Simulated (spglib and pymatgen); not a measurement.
Total pair distribution g(r) of the ideal crystal, all pairs weighted alike, broadened by a Gaussian of σ = 0.08 Å:

```
r (Å) | g(r)
      2.7 |  0.00
      2.8 | # 0.21
      2.9 | ############ 2.61
      3.0 | ############################## 6.70
      3.1 | ################ 3.62
      3.2 | ## 0.41
      3.3 |  0.01
      3.4 |  0.00
      3.5 |  0.00
      3.6 |  0.00
      3.7 |  0.00
      3.8 |  0.00
      3.9 |  0.00
      4.0 |  0.03
      4.1 | ### 0.75
      4.2 | #################### 4.37
      4.3 | ############################ 6.17
      4.4 | ########## 2.18
      4.5 | ##### 1.16
      4.6 | ###### 1.35
      4.7 | ## 0.38
      4.8 |  0.02
      4.9 |  0.00
      5.0 |  0.02
      5.1 | ## 0.48
      5.2 | ######### 1.97
      5.3 | ######## 1.69
      5.4 | ## 0.36
      5.5 | # 0.33
      5.6 | ## 0.40
      5.7 |  0.11
      5.8 |  0.02
      5.9 | # 0.28
      6.0 | ##### 1.14
```

Q: Pick the candidate that matches the pair distribution.
A. CdI2, P-3m1 (No. 164), a = b = 4.2887 Å, c = 21.8468 Å, α = β = 90.00°, γ = 120.00°
B. HgI2, Cmc2₁ (No. 36), a = 4.9659 Å, b = 7.4534 Å, c = 13.9967 Å, α = β = γ = 90.00°
C. PbI2, P6₃mc (No. 186), a = b = 4.6317 Å, c = 29.2188 Å, α = β = 90.00°, γ = 120.00°
D. PbI2, P-3m1 (No. 164), a = b = 4.6127 Å, c = 7.2570 Å, α = β = 90.00°, γ = 120.00°

A: A, CdI2, P-3m1 (No. 164), a = b = 4.2887 Å, c = 21.8468 Å, α = β = 90.00°, γ = 120.00°

Other candidates: PbI2, DFT-relaxed, Materials Project mp-22893; HgI2, DFT-relaxed, Materials Project mp-23173; PbI2, DFT-relaxed, Materials Project mp-567542.

Structure: Materials Project mp-567296, relaxed with DFT. Analysis: spglib and pymatgen, 0.01 Å.
